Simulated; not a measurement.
Zn3N2 (anti-bixbyite, Ia-3) under volume change, plane-wave PAW r²SCAN, shape and atoms relaxed at each volume.

```csv
V (Å³/atom),E − E(relaxed) (meV/atom),P (GPa),gap on the k-mesh (eV)
10.433,52.3,17.67,0.45
10.777,21.9,10.79,0.34
11.121,5.2,4.97,0.23
11.465,0.0,0.00,0.12
11.809,4.7,-4.23,0.02
12.153,17.5,-7.71,0.00
12.497,37.4,-10.68,0.00
```

Task: What does a third-order Birch–Murnaghan fit give for V₀, B₀ and B′?

Result: V₀ = 11.47 Å³/atom, B₀ = 151 GPa, B′ = 4.6.

The r²SCAN relaxation kept the symmetry of its start.

Potentials: the later of the program's two PAW sets.
